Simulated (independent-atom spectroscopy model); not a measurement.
# Neutron scattering length density of YbVO₄

Material: YbVO₄, density 6.195 g/cm³ (from a cell in the Crystallography Open Database). Calculated from tabulated bound coherent scattering lengths (real part) and cross sections, with absorption scaled as 1/v; nuclear scattering only.

Wavelength 4.75 Å.

| Property | Result |
| --- | --- |
| Scattering length density | 4.56 × 10⁻⁶ Å⁻² |
| Critical q | 0.0151 Å⁻¹ |
| Absorption coefficient | 1.36 cm⁻¹ |
| Incoherent coefficient | 0.118 cm⁻¹ |
| N × coherent cross section (no crystal structure) | 0.471 cm⁻¹ |
| 1/e length, absorption and incoherent | 6.75 mm |
| X-ray scattering length density at Cu Kα (rₑNΣf₁, Henke) | 43.1 × 10⁻⁶ Å⁻² |
